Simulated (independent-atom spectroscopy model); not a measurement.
Electron backscattering and penetration of Rb₂PtCl₆

Material: Rb₂PtCl₆, density 3.982 g/cm³ (from a cell in the Crystallography Open Database). Monte Carlo simulation with 6000 electron tracks, free-atom Dirac elastic cross sections and the Joy-Luo stopping power; no straggling, secondaries or channelling.

Beam tilt 0° from the normal.

```tsv
beam (keV)	backscatter coefficient	mean exit energy / beam energy	depth holding 99 % of tracks (nm)	median deposition depth (nm)	radius holding 90 % of exits (nm)
5	0.33	0.71	270	80	130
7	0.33	0.71	440	140	230
25	0.35	0.71	3400	1000	1900
```

Run: 1.2 s of CPU time on 1 thread of Intel(R) Xeon(R) Processor @ 2.60GHz (shared host), peak memory 0.87 GiB.
